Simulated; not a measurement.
AgF$_{2}$:
```
CELL_PARAMETERS angstrom
      2.84014    -2.81589     0.00000
      2.84014     2.81589     0.00000
      0.00000     0.00000     5.19474
ATOMIC_POSITIONS crystal
  Ag 0.50000 0.50000 0.50000
  Ag 0.00000 0.00000 0.00000
  F  0.89134 0.60866 0.75000
  F  0.10866 0.39134 0.25000
  F  0.60866 0.89134 0.25000
  F  0.39134 0.10866 0.75000
```

Relaxed with r²SCAN+D4. Special points in fractions of this cell's reciprocal vectors: Γ (0.000, 0.000, 0.000); Y (0.500, 0.500, 0.000); F0 (0.496, 0.504, 0.000); Δ0 (-0.496, 0.496, 0.000); Z (0.000, 0.000, 0.500); B0 (-0.496, 0.496, 0.500); G0 (0.496, 0.504, 0.500); T (0.500, 0.500, 0.500); S (0.000, 0.500, 0.000); R (0.000, 0.500, 0.500).

Task: List the band energies nearest the Fermi level at these points for DFT-r²SCAN+D4 with spin–orbit coupling with PAW potentials.

Result: In eV from the Fermi level; about four levels below and three above (degenerate sets whole), none deeper than 8.9 eV; points with the same levels are listed once.

```tsv
k	below	above
Γ	-0.83 -0.83 -0.60 -0.60	1.02 1.02 3.28 3.28
Y	-1.10 -1.10 -0.84 -0.84	1.04 1.04 8.28 8.28
Z	-1.21 -1.21 -1.21 -1.21	0.13 0.13 0.13 0.13
B0	-0.04 -0.04 -0.04 -0.04	8.37 8.37 8.37 8.37
S	-0.14 -0.14 -0.14 -0.14	6.57 6.57 6.57 6.57
R	-1.35 -1.35 -1.19 -1.19	0.03 0.03 0.13 0.13
```

Space group Cmce. The first step of the workflow began from a Materials Project structure, measured or hypothetical; the Crystallography Open Database copy checked does not list it. COD files the formula under space group No. 14, 61. Whether it is the stable phase at ambient conditions was not checked. The cell was relaxed with r²SCAN+D4 under the symmetry of its start; its stability against distortions is not shown here. No spin polarisation was allowed, so these are the bands of a non-magnetic metal; real AgF$_{2}$, with its d⁹ Ag(II) ions, is an antiferromagnetic insulator in its ambient phase.

Potentials: the later of the program's two PAW sets.
